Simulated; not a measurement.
**Question.** ZnCu₂GeS₄ in space group I-4 (No. 82; Pearson symbol tI16) is relaxed with r²SCAN in a plane-wave PAW code. What lattice parameters of the conventional cell result?

**Answer.** a = 5.307 Å, c = 10.527 Å.

**Question.** Give the free coordinates with the occupied sites.

**Answer.** In one choice of origin and axes:

| atom | site | symmetry | x | y | z |
|---|---|---|---|---|---|
| Cu | 2a | -4.. | 0.0000 | 0.0000 | 0.0000 |
| Cu | 2c | -4.. | 0.0000 | 0.5000 | 0.2500 |
| Zn | 2d | -4.. | 0.5000 | 0.0000 | 0.2500 |
| Ge | 2b | -4.. | 0.0000 | 0.0000 | 0.5000 |
| S | 8g | 1 | 0.2423 | 0.2499 | 0.3771 |

**Question.** Is it a metal or does it have a gap at this level?

**Answer.** A gap of 1.02 eV, direct.

The r²SCAN relaxation kept the symmetry of its start. The run is not spin-polarised. Scalar-relativistic: spin–orbit coupling is off unless named, which matters more the heavier the elements.

Potentials: the later of the program's two PAW sets.
